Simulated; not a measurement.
According to the unnamed program at the PBE level (PAW), InN in the rock salt structure (Fm-3m) relaxes to a = 4.707 Å. In has 6 nearest neighbours from 2.35 Å (octahedral); N has 6 nearest neighbours from 2.35 Å (octahedral). Its formation energy from the elements is 0.34 eV/atom, with no fitted shifts.

Electronic character: no gap, with almost no states at the Fermi level (zero-gap or semimetallic).

An equation-of-state fit gives a bulk modulus of 158 GPa.

This is a known high-pressure phase of the composition, computed here at zero pressure and temperature. The cell was relaxed with PBE under the symmetry of its start; its stability against distortions is not shown here. Its formation energy is positive at this level, so the cell may be metastable or incomplete. The references are the lowest solids computed at this level, not always the standard phases (solids in place of the gases). Scalar-relativistic: spin–orbit coupling is off unless named, which matters more the heavier the elements.

Potentials: the later of the program's two PAW sets.
